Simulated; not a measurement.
MoSe$_{2}$ in space group P6_3/mmc (No. 194; Mo on 2d, Se on 4f) under volume change, the unnamed program at the PBE+D3(BJ) level (PAW), shape and atoms relaxed at each volume.

```tsv
V (Å³/atom)	E − E(relaxed) (meV/atom)	P (GPa)	gap on the k-mesh (eV)
17.960	32.8	6.87	0.44
18.552	13.1	3.94	0.55
19.145	2.9	1.67	0.66
19.737	0.0	-0.01	0.77
20.329	2.3	-1.17	0.88
20.921	8.2	-1.92	0.99
21.513	16.1	-2.32	1.10
```

What does a third-order Birch–Murnaghan fit give for V₀, B₀ and B′?

V₀ = 19.74 Å³/atom, B₀ = 45.4 GPa, B′ = 10.7.

How does the gap respond to pressure near equilibrium?

dE_g/d ln V ≈ 3.7 eV, so dE_g/dP = −(dE_g/d ln V)/B₀ ≈ -81 meV/GPa (for the gap sampled on this mesh).

The cell was relaxed with PBE+D3(BJ) under the symmetry of its start; phonons on a q-mesh show no instability. The run is not spin-polarised. Scalar-relativistic: spin–orbit coupling is off unless named, which matters more the heavier the elements.

Potentials: the later of the program's two PAW sets.
